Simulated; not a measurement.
Sr2SeS (R-3m) from a database structure, relaxed with r2SCAN, was run in a plane-wave code under altered settings. All numbers are computed, without spin polarisation but where a row says otherwise.

```
CELL_PARAMETERS angstrom
2.17658 1.25665 7.11523
-2.17658 1.25665 7.11523
0.00000 -2.51329 7.11523
ATOMIC_POSITIONS crystal
Sr 0.24727 0.24727 0.24727
Sr 0.75273 0.75273 0.75273
Se 0.00000 0.00000 0.00000
S 0.50000 0.50000 0.50000
```

The base run's other keys:
```yaml
kpoints:
  mp_grid: { grid: [4, 4, 4] }
hamiltonian:
  xc: hse06
scf:
  occupations: { method: fixed }
  n_extra_bands: 5
```

It takes 14 iterations with 2297 plane waves at 420 eV and 13 k points, and leaves a mean stress of -0.11 GPa. The gap over this mesh is 3.195 eV. It ran on 4 threads of Intel(R) Xeon(R) Processor @ 2.50GHz (Skylake/Cascade Lake) (shared host).

Outcomes, with energy and stress as changes against the base:
```tsv
setting	outcome	ΔF (meV/atom)	Δ mean stress (GPa)	gap on the mesh (eV)	iterations	wall time
PBE hybrid, exx coeff 1.0, omega 0.1 1/Å	converged	–	-1.7	7.464	23	98 s
PBE hybrid, exx coeff 0.15, omega 0.2078 1/Å	converged	–	+0.2	2.828	14	62 s
PBE hybrid, exx coeff 0.5, unscreened	converged	–	-0.6	5.535	17	85 s
basis.ecutwfc: 250	converged, warned	+141	0.0	3.209	16	35 s
```
A dash marks a value that wasn't obtained or can't be compared. Stress is positive in compression. The base took 68 s.

- PBE hybrid, exx coeff 1.0, omega 0.1 1/Å. That is 100 % exact exchange, screened with ω = 0.1 1/Å, against HSE06's 25 % screened at 0.208 1/Å. The mean stress moves by -1.7 GPa and the gap on the mesh by +4.269 eV (to 7.464). Totals of different functionals aren't comparable. The program warns that on this mesh the truncation of the exchange isn't bounded, so part of the change can be an error of the mesh.
- PBE hybrid, exx coeff 0.15, omega 0.2078 1/Å. That is 15 % exact exchange, screened with ω = 0.2078 1/Å, against HSE06's 25 % screened at 0.208 1/Å. The mean stress moves by +0.2 GPa and the gap on the mesh by -0.367 eV (to 2.828). Totals of different functionals aren't comparable.
- PBE hybrid, exx coeff 0.5, unscreened. That is 50 % exact exchange, at all ranges, against HSE06's 25 % screened at 0.208 1/Å. The mean stress moves by -0.6 GPa and the gap on the mesh by +2.340 eV (to 5.535). Totals of different functionals aren't comparable.
- basis.ecutwfc: 250. 1075 plane waves in place of 2297. The free energy moves by +141 meV an atom, the mean stress by 0.0 GPa and the gap on the mesh by +0.014 eV (to 3.209). The basis is too small: these are errors of the cutoff. Warned: cutoff below recommended.

Spin-orbit coupling is left out.

The program warns that its thresholds are loose for a hybrid's stress.
